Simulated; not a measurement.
SrZrO₃ (space group P4mm)

```
CELL_PARAMETERS angstrom
      4.07338     0.00000     0.00000
      0.00000     4.07338     0.00000
      0.00000     0.00000     4.16323
ATOMIC_POSITIONS crystal
  Sr 0.50000 0.50000 0.55615
  Zr 0.00000 0.00000 0.00551
  O  0.00000 0.00000 0.48344
  O  0.50000 0.00000 0.94945
  O  0.00000 0.50000 0.94945
```

The slice is a (001) plane (indices of the conventional cell) through the point (0.000, 0.500, 0.949) (fractional), spanned by u = [100] and v = [010] in vectors of this cell: u (4.07 Å) and v (4.07 Å, at 90° to u). It covers one period; positions are fractions (u, v).

Computed with LDA (plane waves to 420 eV, PAW, scalar-relativistic). k mesh 8×8×8. These are valence fields of a PAW run, semicore shells included where kept as valence: close to a nucleus they are smooth pseudo fields. SrZrO3 is run without spin polarisation. SrZrO3 was relaxed with its symmetry unable to fall. This structure of SrZrO3 comes from the Materials Project and wasn't matched to a measured cell, so whether it has been observed is unchecked; the measured ambient cells at hand have space group No. 62.

Sketch the electron localisation function (ELF) on this plane as a map.


```
v \ u  0.00  0.12  0.25  0.38  0.50  0.62  0.75  0.88
-----  ----  ----  ----  ----  ----  ----  ----  ----
0.88   0.82  0.81  0.36  0.05  0.04  0.05  0.36  0.81
0.75   0.21  0.14  0.07  0.36  0.59  0.36  0.07  0.14
0.62   0.80  0.73  0.14  0.81  0.79  0.81  0.14  0.73
0.50      x  0.80  0.21  0.82     x  0.82  0.21  0.80
0.38   0.80  0.73  0.14  0.81  0.79  0.81  0.14  0.73
0.25   0.21  0.14  0.07  0.36  0.59  0.36  0.07  0.14
0.12   0.82  0.81  0.36  0.05  0.04  0.05  0.36  0.81
0.00      x  0.79  0.59  0.04  0.01  0.04  0.59  0.79
```

Values: electron localisation function (ELF). Points within 0.4 Å of a nucleus are blanked (x), as the pseudised field means little there.
